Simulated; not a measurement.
Values for one crystal, relaxed and computed with DFT-r²SCAN with PAW potentials; other levels are named.

Volume per atom: 21.68 Å³
Electronic character: metallic (no gap)
Density of states at the Fermi level: 0.74 states/eV per atom (mean over ±0.08 eV)
Bulk modulus (Birch–Murnaghan fit): 60.6 GPa
Pressure derivative B′: 4.1
Formation energy from the elements (no fitted shifts): -0.44 eV/atom

Q: Pick the material that matches.
A. TiGaPd, P6_3/mmc (Ti on 2a, Ga on 2d, Pd on 2c)
B. EuAl2, cubic Laves (MgCu2 type)
C. AlNi, CsCl type
D. SmMg2, cubic Laves (MgCu2 type)

A: B, EuAl2, cubic Laves (MgCu2 type)

Space group Fd-3m (cubic Laves (MgCu2 type)). The workflow started from an entry of the Crystallography Open Database (COD). Whether it is the stable phase at ambient conditions was not checked. The cell was relaxed with r²SCAN under the symmetry of its start; whether a distortion lowers the energy is not shown. The final state is ferromagnetic, chosen from 2 collinear starts compared on coarse meshes (ties went to the first, and starts can fall back to one state), not a proven ground state. Caveat: open 4f shells can settle in a state that is not the lowest. Other orbital occupations within this spin state were not tried. No Hubbard U is applied. The references are the lowest solids computed at this level, not always the standard phases. Scalar-relativistic: spin–orbit coupling is off unless named, which matters more the heavier the elements.

Potentials: the later of the program's two PAW sets.
